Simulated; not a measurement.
ZrAl$_{3}$:
```
CELL_PARAMETERS angstrom
      4.10420     0.00000     0.00000
      0.00000     4.10420     0.00000
      0.00000     0.00000     4.10420
ATOMIC_POSITIONS crystal
  Zr 0.00000 0.00000 0.00000
  Al 0.00000 0.50000 0.50000
  Al 0.50000 0.00000 0.50000
  Al 0.50000 0.50000 0.00000
```

Relaxed with PBE. Special points in fractions of this cell's reciprocal vectors: Γ (0.000, 0.000, 0.000); X (0.000, 0.500, 0.000); M (0.500, 0.500, 0.000); R (0.500, 0.500, 0.500).

**Question.** List the band energies nearest the Fermi level at these points for PBE (plane waves, PAW).

**Answer.** In eV from the Fermi level; about four levels below and three above (degenerate sets whole), none deeper than 8.9 eV; points with the same levels are listed once.

```json
[
 {"k": "Γ", "below": "-3.65 -3.65 -2.00 -2.00 -2.00", "above": "0.27 0.27 0.27"},
 {"k": "X", "below": "-7.72 -2.65 -2.61 -2.61", "above": "0.29 0.65 0.83 0.83"},
 {"k": "M", "below": "-5.75 -5.75 -4.91 -1.62 -1.62", "above": "0.72 0.81 1.40"},
 {"k": "R", "below": "-4.74 -2.98 -2.98 -2.98", "above": "0.76 1.98 1.98"}
]
```

Space group Pm-3m (Cu3Au type). The workflow started from a Materials Project entry (that database holds measured and hypothetical structures alike); the Crystallography Open Database copy checked does not list it. COD files the formula under space group No. 139, so this cell is another polymorph or a model. With Zr and Al taken as one species the cell has the higher symmetry Fm-3m, so it may be an ordered model of a mixed-site phase. Its standing as an ambient phase is unchecked. The PBE relaxation kept the symmetry of its start; phonons on a q-mesh show no instability. The run is not spin-polarised. Spin–orbit coupling is left out wherever it is not named.

Potentials: the later of the program's two PAW sets.
